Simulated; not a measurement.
The cell whose phonons are given is a generated cell of TaSi2: the first start was made by placing the elements on the sites of a structure type, and the end was not matched to a known phase here, so it may be hypothetical. Known forms of TaSi2 include space group No. 181.

Phonons of a relaxed structure of TaSi2 by density-functional perturbation theory (low response-accuracy setting, no LO–TO term) at Γ and zone-boundary points with q components 0 or ½ of the primitive reciprocal vectors. Level of theory: PBE (plane waves to 420 eV, PAW, scalar-relativistic). Γ-centred k-mesh 10×10×10, Fermi–Dirac smearing 0.05 eV. The values are rounded to 5 cm⁻¹; in metals and narrow-gap cells they move by 10 % and more with mesh and smearing.

```xyz
6
Lattice="2.1567 1.2452 6.1047 -2.1567 1.2452 6.1047 0.0000 -2.4903 6.1047" Properties=species:S:1:pos:R:3 pbc="T T T"
Ta     0.0000     0.0000     4.0301
Ta     0.0000     0.0000    14.2841
Si     0.0000     0.0000    11.6315
Si     0.0000     0.0000     1.4094
Si     0.0000     0.0000     6.6827
Si     0.0000     0.0000    16.9048
```

Space group R-3m (No. 166).

Question: Are there soft modes? Where, and how strong?

Answer: It is dynamically unstable: imaginary modes at L (½, 0, 0) (25i cm⁻¹), F (½, ½, 0) (30i cm⁻¹).

Question: Give the phonon wavenumbers.

Answer: 
```csv
q,wavenumbers (cm⁻¹; i marks imaginary)
Γ,"0 (×3), 85 (×2), 95 (×2), 130, 175 (×2), 245, 260, 290 (×2), 315 (×2), 325 (×2)"
"L (½, 0, 0)","25i, 35, 55 (×2), 90, 95, 115, 140, 170, 190, 240, 275 (×2), 290, 320, 325, 335 (×2)"
"F (½, ½, 0)","30i, 35, 45, 75, 80, 95, 115, 145, 150, 180, 255, 270, 285, 290, 320, 325, 330, 340"
"T (½, ½, ½)","45 (×2), 75 (×2), 95 (×2), 115, 125, 180 (×2), 235, 255, 275, 280, 315 (×2), 320 (×2)"
```

Question: The atoms are displaced along the most unstable mode at F (½, ½, 0) (largest move 0.15 Å) and cell and atoms are relaxed. What results?

Answer: The pattern moves Ta by 0.94, Si by 1.00 (largest amplitude of each element, relative to the largest of all) and lowers the symmetry to P2₁/c (No. 14) in a cell of 12 atoms. On relaxation it does not go back: it reaches P2₁/c (No. 14), 0.21 eV/atom below the parent; volume +0.4 %.

```cif
data_Si8Ta4
_chemical_formula_sum 'Ta4 Si8'
_space_group_name_H-M_alt 'P21/c'
_space_group_IT_number 14
_space_group_name_Hall '-P 2ybc'
_cell_length_a 6.84602
_cell_length_b 4.85501
_cell_length_c 6.26672
_cell_angle_alpha 90.000
_cell_angle_beta 108.541
_cell_angle_gamma 90.000
loop_
_atom_site_label
_atom_site_type_symbol
_atom_site_symmetry_multiplicity
_atom_site_Wyckoff_symbol
_atom_site_fract_x
_atom_site_fract_y
_atom_site_fract_z
_atom_site_occupancy
Ta1 Ta 4 e 0.32051 0.36907 0.24915 1
Si1 Si 4 e 0.07643 0.00429 0.33507 1
Si2 Si 4 e 0.28742 0.86465 0.09408 1
```

No spin polarisation in the result.
